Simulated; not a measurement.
O3 on the (001) surface of MoS2, space group R3m (No. 160) (top face towards +c; held atoms: 1, 2, 3, 4), one molecule per 34.4 Å². Starting structure (upright, lowest atom O over a bridge S-S site; the molecule's atoms stand last):

```xyz
15
Lattice="6.3059 0.0000 0.0000 -3.1529 5.4611 0.0000 0.0000 0.0000 23.3747" Properties=species:S:1:pos:R:3 pbc="T T T"
S     3.1529    1.8204    8.0000
S     1.5765    4.5509    8.0000
S     0.0000    1.8204    8.0000
S    -1.5765    4.5509    8.0000
Mo    1.5765    0.9102    9.5680
Mo    0.0000    3.6407    9.5680
Mo    4.7294    0.9102    9.5680
Mo    3.1529    3.6407    9.5680
S     3.1529    1.8204   11.1360
S     1.5765    4.5509   11.1360
S     0.0000    1.8204   11.1360
S    -1.5765    4.5509   11.1360
O     5.5332    0.4281   15.0935
O     5.8463   -0.1189   13.8883
O     5.5177    0.4551   12.8460
```

These are results of DFT PBE+D3(BJ), scalar-relativistic, plane waves, PAW, not measurements. Plane waves to 420 eV, a k mesh through Γ of 3×3×1 on the computed 15-atom cell and Gaussian smearing (0.05 eV); no spin polarisation. A dipole correction removes the field between periodic images along c.

E_ads is per molecule, from the clean relaxed slab and the free relaxed molecule; negative means bound; no zero-point or thermal terms, forces under 0.04 eV/Å, and the free molecule is spin-polarised where open-shell. Heights count from the highest slab atom.

(1) What does it relax to?

Each end is the local minimum that its start leads to.

Answers

(1) E_ads = -0.25 eV; the molecule stays whole. Final structure after 52 steps:

```yaml
crystal:
  lattice:
    - [6.30590, 0.00000, 0.00000]
    - [-3.15295, 5.46107, 0.00000]
    - [0.00000, 0.00000, 23.37473]
  atoms:
    - { symbol: S, position: [0.66667, 0.33333, 0.34225] }
    - { symbol: S, position: [0.66667, 0.83333, 0.34225] }
    - { symbol: S, position: [0.16667, 0.33333, 0.34225] }
    - { symbol: S, position: [0.16667, 0.83333, 0.34225] }
    - { symbol: Mo, position: [0.33334, 0.16666, 0.40939] }
    - { symbol: Mo, position: [0.33294, 0.66655, 0.40928] }
    - { symbol: Mo, position: [0.83346, 0.16686, 0.40949] }
    - { symbol: Mo, position: [0.83355, 0.66646, 0.40928] }
    - { symbol: S, position: [0.66655, 0.33342, 0.47654] }
    - { symbol: S, position: [0.66634, 0.83268, 0.47580] }
    - { symbol: S, position: [0.16701, 0.33369, 0.47647] }
    - { symbol: S, position: [0.16627, 0.83279, 0.47639] }
    - { symbol: O, position: [0.53306, 0.92699, 0.59426] }
    - { symbol: O, position: [0.68444, 0.86583, 0.61408] }
    - { symbol: O, position: [0.90092, 0.97478, 0.59285] }
```

Wall time of the runs, where recorded: PBE+D3(BJ) single point (3 runs, 3 to 15 atoms), 2.8 to 15 s each on 4 threads; PBE+D3(BJ) cell relaxation (3 atoms), 31 s on one thread; PBE+D3(BJ) relaxation (3 runs, 12 to 15 atoms), 11 s to 11 min each on 4 threads. They ran on various Arm Neoverse and Intel Xeon processors. Launch command of the longest: `dft run input.yaml --threads 4 --pin off --max-ram 10240MiB --backend cpu --events-out ev --progress --plain --runs-dir out`. The times give a sense of scale, and aren't a controlled comparison. The hosts were shared with other jobs. The program was a development build.
